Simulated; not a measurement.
Relaxed-ion elastic tensor of MgIn₂O₄ (spinel, space group No. 227) in GPa (Voigt order), PBEsol (plane waves, PAW); density 5.89 g/cm³, 12.81 Å³ per atom.

```
 200   111   111   0.0   0.0   0.0
 111   200   111   0.0   0.0   0.0
 111   111   200   0.0   0.0   0.0
 0.0   0.0   0.0  72.2   0.0   0.0
 0.0   0.0   0.0   0.0  72.2   0.0
 0.0   0.0   0.0   0.0   0.0  72.2
```

Question: Is the crystal mechanically stable?

Answer: Yes: the smallest eigenvalue of C is 72.2 GPa.

Question: Work out the Voigt, Reuss and Hill averages.

Answer: K_V = 141, K_R = 141, K_H = 141; G_V = 61.0, G_R = 57.6, G_H = 59.3 GPa.

Question: Give Young's modulus, Poisson's ratio, Pugh's ratio and the universal anisotropy index.

Answer: E = 9KG/(3K + G) = 156 GPa; ν = 0.32; K/G = 2.37 (ductile by the Pugh limit of 1.75); A_U = 5G_V/G_R + K_V/K_R − 6 = 0.29.

Question: Estimate the sound speeds and the Debye temperature.

Answer: v_l = √((K + 4G/3)/ρ) = 6110 m/s, v_t = √(G/ρ) = 3170 m/s, mean 3550 m/s; Θ = (h/k)(3n/4πV)^(1/3) v_m = 452 K.

Question: Give the Zener ratio and Young's modulus along [100], [110] and [111].

Answer: A = 2C44/(C11 − C12) = 1.63; 1/E = S11 − 2(S11 − S12 − S44/2)Γ with Γ = 0, 1/4, 1/3 gives 120, 163, 185 GPa.

Question: Solve the Christoffel equation for the three sound speeds along [100], [110], [111].

Answer: Eigenvalues of C_ijkl n_j n_l equal ρv². In km/s, slowest first: [100] 3.50, 3.50, 5.82; [110] 2.74, 3.50, 6.22; [111] 3.02, 3.02, 6.34.

Space group Fd-3m (spinel). The cell is a constructed one: a structure type filled with these elements; the Crystallography Open Database copy checked does not list it. Its standing as an ambient phase is unchecked. The PBEsol relaxation kept the symmetry of its start; its stability against distortions is not shown here.

Potentials: the earlier of the program's two PAW sets. The files were generated under PBE; for other functionals the program regenerates the frozen cores, and for LDA and PBEsol the local potential too.
